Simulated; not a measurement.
BaO:
```
CELL_PARAMETERS angstrom
      4.42343     0.00000     0.00000
     -2.21171     3.83080     0.00000
      0.00000     0.00000    32.00000
ATOMIC_POSITIONS crystal
  Ba 0.33333 0.66667 0.45583
  O  0.66667 0.33333 0.46483
  O  0.33333 0.66667 0.53517
  Ba 0.66667 0.33333 0.54417
```
The layer is periodic in x and y and isolated along z.

Relaxed with PBE.

Q: All from DFT-PBE with PAW potentials, unless another level is named. Give the ionisation potential (Kohn–Sham).

A: 2.62 eV.

Q: Predict the electron effective mass, in the valley at Γ.

A: 0.82 mₑ.

Q: What about the band gap?

A: 1.53 eV (indirect).

Q: What about the gap with spin–orbit coupling?

A: 1.52 eV.

Space group P-3m1. The layer was typed in or built on a layer type; whether it exists free-standing was not checked. The PBE relaxation kept the symmetry of its start; whether a distortion lowers the energy is not shown. Scalar-relativistic: spin–orbit coupling is off unless named, which matters more the heavier the elements.

Potentials: the later of the program's two PAW sets.
